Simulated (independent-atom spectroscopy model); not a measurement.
# X-ray reflectivity of Hf / Sc / C / Si

Model calculation of the specular X-ray reflectivity by Parratt recursion with Névot-Croce roughness and Henke factors; no beam divergence or background; θ is the grazing angle of incidence, not 2θ. Photon energy 8047.8 eV; layers from the top.

```
layer  density (g/cm³)  thickness (nm)  roughness of its top (nm)
   Hf            11.55            1.74                       0.58
   Sc             2.84            35.2                       0.58
    C             2.05            22.9                       0.17
   Si             2.33       substrate                       0.35
```

(θ (°), log₁₀ R): (0.070, -0.02), (0.090, -0.02), (0.110, -0.03), (0.130, -0.04), (0.150, -0.04), (0.170, -0.06), (0.190, -0.07), (0.210, -0.09), (0.230, -0.15), (0.250, -0.37), (0.270, -0.60), (0.290, -0.67), (0.310, -0.76), (0.330, -1.00), (0.350, -1.03), (0.370, -0.98), (0.390, -1.12), (0.410, -1.26), (0.430, -1.30), (0.450, -1.34), (0.470, -1.34), (0.490, -1.37), (0.510, -1.51), (0.530, -1.62), (0.550, -1.58), (0.570, -1.58), (0.590, -1.65), (0.610, -1.72), (0.630, -1.79), (0.650, -1.86), (0.670, -1.85), (0.690, -1.83), (0.710, -1.89), (0.730, -2.01), (0.750, -2.07), (0.770, -2.06), (0.790, -2.08), (0.810, -2.10), (0.830, -2.14), (0.850, -2.23), (0.870, -2.32), (0.890, -2.31), (0.910, -2.28), (0.930, -2.32), (0.950, -2.41), (0.970, -2.48), (0.990, -2.52), (1.010, -2.55), (1.030, -2.54), (1.050, -2.54)

The reflectivity stays below one half from 0.25° on. Away from its ends the grid shows 4 minima deeper than 0.02 in log₁₀ R, and log₁₀ R is -2.5 at 1.05°. Above the critical angle this step would barely resolve the fastest fringes.
